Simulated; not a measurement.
AlN (rock salt, Fm-3m) at seven volumes, PBE (plane waves, PAW), scaled uniformly. One row is withheld.

```json
[
 {"V (Å³/atom)": "7.672", "P (GPa)": "28.64", "gap on the k-mesh (eV)": "5.15"},
 {"V (Å³/atom)": "7.925", "P (GPa)": "17.63", "gap on the k-mesh (eV)": "5.04"},
 {"V (Å³/atom)": "8.178", "P (GPa)": "8.15", "gap on the k-mesh (eV)": "4.73"},
 {"V (Å³/atom)": "8.431", "P (GPa)": "0.00", "gap on the k-mesh (eV)": "4.44"},
 {"V (Å³/atom)": "8.684", "P (GPa)": "-7.01", "gap on the k-mesh (eV)": "4.16"},
 {"V (Å³/atom)": "8.937", "P (GPa)": "?", "gap on the k-mesh (eV)": "?"},
 {"V (Å³/atom)": "9.190", "P (GPa)": "-18.23", "gap on the k-mesh (eV)": "3.65"}
]
```

Task: Fit the shown pressures and predict the withheld one.

Result: P = (3/2)B₀(x^(7/2) − x^(5/2))[1 + (3/4)(B′ − 4)(x − 1)] with x = (V₀/V)^(2/3). Least squares on the six rows gives V₀ = 8.431 Å³/atom, B₀ = 251 GPa, B′ = 4.00. At V = 8.937, x = 0.9619 and P = -13.02 GPa. The run itself gave -13.05 GPa.

Task: Do the same for the gap.

Result: A parabola in y = ln(V/V₀) gives E_g = 4.46 + (-8.8)y + (-10)y² eV; at y = 0.0583 that is 3.92 eV. The run gave 3.90 eV. Between 7.925 and 7.672 Å³/atom the gap rises far less than in the steps before, which points to a change of band edge. The parabola is fitted across this kink, so its coefficients only interpolate and its curvature doesn't describe one pair of band edges.

This is a known high-pressure phase of the composition, computed here without temperature at the pressures of the table. The PBE relaxation kept the symmetry of its start; phonons on a q-mesh, run only at the zero-pressure volume, show no instability.

Potentials: the later of the program's two PAW sets.
